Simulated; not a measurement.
Data:

Ta2Si:
```
CELL_PARAMETERS angstrom
     -3.09627     3.09627     2.54111
      3.09627    -3.09627     2.54111
      3.09627     3.09627    -2.54111
ATOMIC_POSITIONS crystal
  Ta 0.66334 0.83666 0.50000
  Ta 0.33666 0.16334 0.50000
  Ta 0.83666 0.33666 0.17333
  Ta 0.16334 0.66334 0.82667
  Si 0.25000 0.25000 0.00000
  Si 0.75000 0.75000 0.00000
```

This is the PBE-relaxed structure.

### Question
All from plane-wave PAW PBE, unless another level is named. Predict the electronic character.

### Answer
metallic (no gap).

### Question
What about the formation energy from the elements (no fitted shifts)?

### Answer
-54 kJ/mol of atoms.

### Question
Give the density of states at the Fermi level.

### Answer
0.50 states/eV per atom (mean over ±0.08 eV).

Space group I4/mcm. The first step of the workflow began from a Materials Project structure, measured or hypothetical; the Crystallography Open Database copy checked does not list it. Its standing as an ambient phase is unchecked. The PBE relaxation kept the symmetry of its start; its stability against distortions is not shown here. No spin polarisation was allowed. The references are the lowest solids computed at this level, not always the standard phases. Scalar-relativistic: spin–orbit coupling is off unless named, which matters more the heavier the elements.

Potentials: the later of the program's two PAW sets.
